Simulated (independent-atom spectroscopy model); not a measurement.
**X-ray reflectivity of InSb / SiO₂**

Calculated: specular X-ray reflectivity by Parratt recursion with Névot-Croce roughness and Henke factors; no beam divergence or background; θ is the grazing angle of incidence, not 2θ. Photon energy 10000 eV; layers from the top.

| layer | density (g/cm³) | thickness (nm) | roughness of its top (nm) |
| --- | --- | --- | --- |
| InSb | 5.68 | 19.3 | 0.97 |
| SiO₂ | 2.2 | substrate | 0.59 |

(θ (°), log₁₀ R): (0.090, -0.02), (0.130, -0.04), (0.170, -0.06), (0.210, -0.10), (0.250, -0.24), (0.290, -0.86), (0.330, -1.62), (0.370, -1.37), (0.410, -1.84), (0.450, -2.94), (0.490, -2.30), (0.530, -2.26), (0.570, -2.74), (0.610, -4.03), (0.650, -3.10), (0.690, -2.94), (0.730, -3.29), (0.770, -4.59), (0.810, -3.99), (0.850, -3.59), (0.890, -3.75), (0.930, -4.51), (0.970, -5.18), (1.010, -4.29), (1.050, -4.24), (1.090, -4.66), (1.130, -5.70), (1.170, -5.06), (1.210, -4.80), (1.250, -4.97), (1.290, -5.54), (1.330, -5.76), (1.370, -5.41), (1.410, -5.41), (1.450, -5.71), (1.490, -6.09), (1.530, -6.01), (1.570, -5.92), (1.610, -6.05), (1.650, -6.34), (1.690, -6.48), (1.730, -6.44), (1.770, -6.49), (1.810, -6.67), (1.850, -6.86), (1.890, -6.93), (1.930, -6.97), (1.970, -7.08), (2.010, -7.24), (2.050, -7.37), (2.090, -7.45), (2.130, -7.54), (2.170, -7.67), (2.210, -7.80), (2.250, -7.91), (2.290, -8.01), (2.330, -8.13), (2.370, -8.26), (2.410, -8.38), (2.450, -8.49)

The reflectivity stays below one half from 0.29° on. Away from its ends the grid shows 9 minima deeper than 0.02 in log₁₀ R, and log₁₀ R is -8.5 at 2.45°.
